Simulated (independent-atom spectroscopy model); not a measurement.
## X-ray reflectivity of La / Hf / GaAs

Simulated: specular X-ray reflectivity by Parratt recursion with Névot-Croce roughness and Henke factors; no beam divergence or background; θ is the grazing angle of incidence, not 2θ. Photon energy 10000 eV; layers from the top.

| layer | density (g/cm³) | thickness (nm) | roughness of its top (nm) |
| --- | --- | --- | --- |
| La | 5.93 | 3.74 | 0.45 |
| Hf | 11.33 | 6.95 | 0.99 |
| GaAs | 5.32 | substrate | 0.92 |

(θ (°), log₁₀ R): (0.100, -0.04), (0.150, -0.07), (0.200, -0.10), (0.250, -0.20), (0.300, -0.38), (0.350, -0.69), (0.400, -1.24), (0.450, -2.20), (0.500, -3.75), (0.550, -2.65), (0.600, -2.65), (0.650, -3.01), (0.700, -3.66), (0.750, -3.49), (0.800, -3.15), (0.850, -3.06), (0.900, -3.15), (0.950, -3.38), (1.000, -3.70), (1.050, -3.97), (1.100, -4.02), (1.150, -4.01), (1.200, -4.07), (1.250, -4.24), (1.300, -4.48), (1.350, -4.71), (1.400, -4.81), (1.450, -4.81), (1.500, -4.84), (1.550, -4.93), (1.600, -5.05), (1.650, -5.19), (1.700, -5.29), (1.750, -5.36), (1.800, -5.43), (1.850, -5.52), (1.900, -5.62), (1.950, -5.74), (2.000, -5.85), (2.050, -5.95)

The reflectivity stays below one half from 0.3° on. Away from its ends the grid shows 2 minima deeper than 0.02 in log₁₀ R, and log₁₀ R is -5.9 at 2.05°.
